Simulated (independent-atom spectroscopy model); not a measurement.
**X-ray reflectivity of NbN / VO₂ / PbS / Al₂O₃**

Simulated: specular X-ray reflectivity by Parratt recursion with Névot-Croce roughness and Henke factors; no beam divergence or background; θ is the grazing angle of incidence, not 2θ. Photon energy 10000 eV; layers from the top.

| layer | density (g/cm³) | thickness (nm) | roughness of its top (nm) |
| --- | --- | --- | --- |
| NbN | 7.7 | 29.7 | 0.48 |
| VO₂ | 3.9 | 52.2 | 0.36 |
| PbS | 6.84 | 23.2 | 0.2 |
| Al₂O₃ | 3.95 | substrate | 0.15 |

```csv
θ (°),log₁₀ R
0.06,-0.01
0.07,-0.01
0.08,-0.01
0.09,-0.01
0.1,-0.01
0.11,-0.01
0.12,-0.01
0.13,-0.01
0.14,-0.02
0.15,-0.02
0.16,-0.02
0.17,-0.02
0.18,-0.02
0.19,-0.03
0.2,-0.03
0.21,-0.03
0.22,-0.03
0.23,-0.04
0.24,-0.04
0.25,-0.05
0.26,-0.05
0.27,-0.06
0.28,-0.07
0.29,-0.09
0.3,-0.14
0.31,-0.25
0.32,-0.56
0.33,-1.10
0.34,-0.69
0.35,-0.76
0.36,-0.83
0.37,-0.93
0.38,-1.61
0.39,-1.64
0.4,-1.46
0.41,-1.33
0.42,-1.29
0.43,-1.25
0.44,-1.28
0.45,-1.72
0.46,-2.09
0.47,-1.91
0.48,-2.44
0.49,-1.93
0.5,-1.61
0.51,-1.70
0.52,-1.79
0.53,-1.82
0.54,-1.97
0.55,-2.13
```

The reflectivity stays below one half from 0.32° on. Away from its ends the grid shows 4 minima deeper than 0.02 in log₁₀ R, and log₁₀ R is -2.1 at 0.55°. Above the critical angle this step would barely resolve the fastest fringes.
